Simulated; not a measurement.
Formation energies at 0 K from PBE in a plane-wave PAW code, against the elements in the same set-up, with no fitted corrections:

```
phase                                         ΔH_f (eV/atom)
--------------------------------------------  --------------
CaZn2, Imma (Ca on 4e, Zn on 8h)                      -0.306
CaZn5, P6/mmm (Ca on 1a, Zn on 3g, Zn on 2c)          -0.235
```

Task: Is CaZn, Cmcm (Ca on 4c, Zn on 4c) stable against these phases and the elements? Estimate its formation energy too.

Result: Its ΔH_f is -0.252 eV/atom. The lowest competing mixture is 0.75 CaZn2 + 0.25 Ca (fractions of atoms) at -0.229 eV/atom, so it lies 23 meV/atom below it and is stable within this set. Known Ca-rich compounds such as Ca3Zn and Ca5Zn3 are not among these phases and could change the result.

Standing as an ambient phase not checked: CaZn, Cmcm (Ca on 4c, Zn on 4c); CaZn2, Imma (Ca on 4e, Zn on 8h); CaZn5, P6/mmm (Ca on 1a, Zn on 3g, Zn on 2c). All cells were relaxed under the symmetry of their starts (and spin orders); stability against distortions was not tested throughout.

Potentials: the later of the program's two PAW sets.

Formation energies count from the lowest solids of the elements computed at the same level, not from gases: fcc Ca and, for Zn, a monoclinic C2/m cell rather than the hcp structure of real zinc.
